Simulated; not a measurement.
Sn:
```cif
data_Sn24
_chemical_formula_sum 'Sn24'
_space_group_name_H-M_alt 'R-3 :H'
_space_group_IT_number 148
_space_group_name_Hall '-R 3'
_cell_length_a 11.28852
_cell_length_b 11.28852
_cell_length_c 6.56356
_cell_angle_alpha 90.000
_cell_angle_beta 90.000
_cell_angle_gamma 120.000
loop_
_atom_site_label
_atom_site_type_symbol
_atom_site_symmetry_multiplicity
_atom_site_Wyckoff_symbol
_atom_site_fract_x
_atom_site_fract_y
_atom_site_fract_z
_atom_site_occupancy
Sn1 Sn 18 f 0.04644 0.26885 0.20551 1
Sn2 Sn 6 c 0.00000 0.00000 0.27885 1
```
(The calculation used a cell of 8 atoms; values per cell refer to that cell.)

Relaxed with PBEsol (plane waves, PAW). Indices refer to the conventional cell of R-3, a = b = 11.289 Å, c = 6.564 Å, α = β = 90.00°, γ = 120.00°.

Question: Simulate the powder diffraction pattern (Cu Kα1, λ = 1.54056 Å; lines above 1 %) up to 2θ = 90°.

Answer: Simulated powder pattern, Cu Kα1, λ = 1.54056 Å (kinematic, ideal powder, no thermal factors, no anomalous dispersion; the 30 strongest lines at most, above 1 %, up to 2θ = 90°):

```csv
2θ (°),d (Å),I/Imax (%),hkl
22.66,3.920,6.9,(0 2 -2 1)
27.35,3.259,26,(3 0 -3 0)
27.68,3.220,100,(2 1 -3 1)+(3 -1 -2 1)
28.67,3.111,28,(0 1 -1 2)
31.68,2.822,4.1,(2 2 -4 0)
36.59,2.454,20,(3 -2 -1 2)+(1 2 -3 2)
41.23,2.188,3.8,(0003)
42.33,2.133,38,(1 4 -5 0)+(4 1 -5 0)
42.56,2.122,11,(3 2 -5 1)+(5 -2 -3 1)
43.25,2.090,29,(4 -1 -3 2)+(3 1 -4 2)
44.37,2.040,18,(1 1 -2 3)+(2 -1 -1 3)
46.28,1.960,21,(0 4 -4 2)
49.16,1.852,6.1,(2 3 -5 2)+(5 -3 -2 2)
51.33,1.778,15,(6 -4 -2 1)+(2 4 -6 1)
54.59,1.680,4.5,(5 0 -5 2)
58.95,1.565,7.5,(5 2 -7 0)+(2 5 -7 0)
60.57,1.527,8.3,(5 -4 -1 3)+(5 -1 -4 3)
61.81,1.500,6.1,(2 1 -3 4)+(3 -1 -2 4)
64.51,1.443,4.3,(7 -4 -3 2)+(3 4 -7 2)
65.36,1.427,3.5,(6 -3 -3 3)+(3 3 -6 3)
66.56,1.404,3.8,(1 3 -4 4)+(4 -3 -1 4)
68.65,1.366,3.9,(7 0 -7 1)+(3 5 -8 1)
71.13,1.324,4.8,(3 2 -5 4)+(5 -2 -3 4)
72.24,1.307,7.6,(6 0 -6 3)+(0 6 -6 3)
73.01,1.295,6.9,(1 7 -8 0)+(7 1 -8 0)
73.65,1.285,8.2,(5 3 -8 2)+(8 -3 -5 2)
74.46,1.273,5.9,(2 5 -7 3)+(7 -5 -2 3)
75.87,1.253,5.8,(8 -6 -2 2)+(2 6 -8 2)
77.78,1.227,4.3,(6 -4 -2 4)+(2 4 -6 4)
86.68,1.122,4.4,(9 -2 -7 2)+(7 2 -9 2)
```

The start of the workflow was typed in or built on a structure type; neither database checked (COD, Materials Project) lists it. It is not the phase usual at ambient conditions (space group No. 141). Symmetry was held in the PBEsol relaxation; its stability against distortions is not shown here. The volume moved by -18 % from the start of the relaxation. Axis ratios of metals converge slowly with the k-mesh, so a and c are less sure than the volume. Spin–orbit coupling is left out wherever it is not named.

Potentials: the earlier of the program's two PAW sets. The files were generated under PBE; for other functionals the program regenerates the frozen cores, and for LDA and PBEsol the local potential too.
